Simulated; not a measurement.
With r²SCAN in a plane-wave PAW code, PtRhN$_{2}$ in the trigonal phase (R-3m; Rh on 3b, Pt on 3a, N on 6c) relaxes to a = 2.922 Å, c = 18.540 Å. Rh has 6 nearest neighbours from 2.04 Å (octahedral); Pt has 2 nearest neighbours from 1.94 Å (linear). Against the elements it lies at 0.50 eV/atom, with no fitted shifts.

Electronic character: metallic (no gap). Gap from r²SCAN with spin–orbit coupling: none (metallic). The magnetic state found is non-magnetic (starting moments vanished).

An equation-of-state fit gives a bulk modulus of 236 GPa. Bader charges are Rh +1.22, Pt +0.54, N -0.88 e.

The start of the workflow was typed in or built on a structure type; neither database checked (COD, Materials Project) lists it. Its standing as an ambient phase is unchecked. Symmetry was held in the r²SCAN relaxation; its stability against distortions is not shown here. The workflow began spin-polarised and lost its moments. Its formation energy is positive at this level, so the cell may be metastable or incomplete. The references are the lowest solids computed at this level, not always the standard phases (solids in place of the gases). Spin–orbit coupling is left out wherever it is not named.

Potentials: the later of the program's two PAW sets.
